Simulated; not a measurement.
PtSe₂:
```yaml
crystal:
  lattice:
    - [1.79958, 1.03899, 5.20423]
    - [-1.79958, 1.03899, 5.20423]
    - [0.00000, -2.07798, 5.20423]
  atoms:
    - { symbol: Pt, position: [0.00117, 0.00117, 0.00117] }
    - { symbol: Se, position: [0.75986, 0.75986, 0.75986] }
    - { symbol: Se, position: [0.57227, 0.57227, 0.57227] }
```

Relaxed with LDA. Special points in fractions of this cell's reciprocal vectors: Γ (0.000, 0.000, 0.000); T (0.500, 0.500, 0.500); H2 (0.807, 0.193, 0.500); H0 (0.500, -0.193, 0.193); L (0.500, 0.000, 0.000); S0 (0.347, -0.347, 0.000); S2 (0.653, 0.000, 0.347); F (0.500, 0.000, 0.500).

List the band energies nearest the Fermi level at these points for plane-wave PAW LDA.

In eV from the Fermi level; about four levels below and three above (degenerate sets whole), none deeper than 8.9 eV; points with the same levels are listed once.

| k | below | above |
|---|---|---|
| Γ | -4.57 -4.57 -2.90 -0.20 -0.20 | 0.78 0.97 0.97 |
| T | -4.47 -4.47 -3.11 -2.18 | 0.09 0.09 0.73 0.73 |
| H2 | -3.46 -3.05 -2.75 -0.93 | 0.16 1.38 4.68 |
| L | -3.13 -2.47 -2.13 -1.37 | 0.25 0.92 3.27 |
| S0 | -3.31 -3.14 -3.11 -0.87 | 0.01 1.54 4.23 |
| F | -3.50 -2.74 -2.19 -2.14 | 0.20 2.04 4.24 |

Space group R3m. The cell is a constructed one: a structure type filled with these elements; neither database checked (COD, Materials Project) lists it. COD files the formula under space group No. 164, so this cell is another polymorph or a model. Whether it is the stable phase at ambient conditions was not checked. The LDA relaxation kept the symmetry of its start; of distortions, only those at the zone centre were tested. The run is not spin-polarised. A crystal of weakly bound layers computed without a dispersion correction: the cell and the soft elastic constants depend strongly on that. Spin–orbit coupling is left out wherever it is not named.

Potentials: the earlier of the program's two PAW sets. The files were generated under PBE; for other functionals the program regenerates the frozen cores, and for LDA and PBEsol the local potential too.
